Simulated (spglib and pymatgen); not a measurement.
Space group C2/c (No. 15); a = 5.1126 Å, b = 3.1681 Å, c = 6.6216 Å, α = 90.00°, β = 94.87°, γ = 90.00°

```json
[
 {"atom": "F", "site": "8f", "symmetry": "1", "x": "0.2556", "y": "0.3403", "z": "0.0980"}
]
```

### Question
Expand the sites to the full conventional cell.

### Answer
8 atoms, in fractional coordinates:

| atom | x | y | z |
|---|---|---|---|
| F | 0.2444 | 0.1597 | 0.9020 |
| F | 0.2444 | 0.8403 | 0.4020 |
| F | 0.2556 | 0.3403 | 0.0980 |
| F | 0.2556 | 0.6597 | 0.5980 |
| F | 0.7444 | 0.3403 | 0.4020 |
| F | 0.7444 | 0.6597 | 0.9020 |
| F | 0.7556 | 0.1597 | 0.5980 |
| F | 0.7556 | 0.8403 | 0.0980 |

Structure: Materials Project mp-561203, relaxed with DFT. By spglib and pymatgen, symprec 0.01 Å.
